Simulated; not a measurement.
N:
```
CELL_PARAMETERS angstrom
      4.08863     0.00000     0.00000
      0.00000     4.08863     0.00000
      0.00000     0.00000     5.33865
ATOMIC_POSITIONS crystal
  N  0.90474 0.90474 0.00000
  N  0.09526 0.09526 0.00000
  N  0.59526 0.40474 0.50000
  N  0.40474 0.59526 0.50000
```

Relaxed with PBE+D3(BJ). Special points in fractions of this cell's reciprocal vectors: Γ (0.000, 0.000, 0.000); X (0.000, 0.500, 0.000); M (0.500, 0.500, 0.000); Z (0.000, 0.000, 0.500); R (0.000, 0.500, 0.500); A (0.500, 0.500, 0.500).

**Question.** List the band energies nearest the valence-band maximum at these points for PBE+D3(BJ) in a plane-wave PAW code.

**Answer.** In eV from the valence-band maximum; about four levels below and three above (degenerate sets whole), none deeper than 8.9 eV; points with the same levels are listed once.

```json
[
 {"k": "Γ", "below": "-1.39 -1.39 -1.30 -0.98 -0.19", "above": "6.98 7.86 8.22 8.22"},
 {"k": "X", "below": "-1.60 -1.60 -1.59 -1.59 -0.23 -0.23", "above": "8.01 8.01 8.02 8.02"},
 {"k": "M", "below": "-1.54 -1.54 -0.03 -0.03", "above": "7.79 7.79 8.77 8.77"},
 {"k": "Z", "below": "-1.41 -1.41 -0.42 -0.42", "above": "7.40 7.40 8.21 8.21"},
 {"k": "R", "below": "-1.39 -1.39 -0.28 -0.28", "above": "7.64 7.64 8.32 8.32"},
 {"k": "A", "below": "-1.58 -1.58 0.00 0.00", "above": "7.81 7.81 8.77 8.77"}
]
```

Space group P4_2/mnm. The workflow started from a Materials Project entry (that database holds measured and hypothetical structures alike); the Crystallography Open Database copy checked does not list it. It is not the usual solid phase (space group No. 205). The cell was relaxed with PBE+D3(BJ) under the symmetry of its start; its stability against distortions is not shown here. The substance is a gas or liquid at ambient conditions.

Potentials: the later of the program's two PAW sets.
